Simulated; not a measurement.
**Question.** Free-standing sheets of NiS2, P2_1/c layer and C, buckled pentagonal (penta-graphene)-type layer are relaxed with DFT-r²SCAN+D4 with PAW potentials, and their levels computed with HSE06. Aligned at the vacuum level, what band offsets and what type of junction result?

**Answer.** NiS2: VBM -6.28, CBM -3.75 eV; C: VBM -6.88, CBM -3.58 eV. Valence offset 0.59 eV (NiS2 higher), conduction offset 0.17 eV (NiS2 lower): type I (straddling).

Natural alignment of Kohn–Sham levels: no interface dipole, strain or quasiparticle shift.

Began spin-polarised and lost the moments: NiS2, P2_1/c layer. All cells were relaxed under the symmetry of their starts (and spin orders); stability against distortions was not tested throughout. Constructed layers (a layer type filled with these elements): C, buckled pentagonal (penta-graphene)-type layer.

Potentials: the later of the program's two PAW sets.

Edges and masses are those of Kohn–Sham bands, whose gap is no quasiparticle gap.
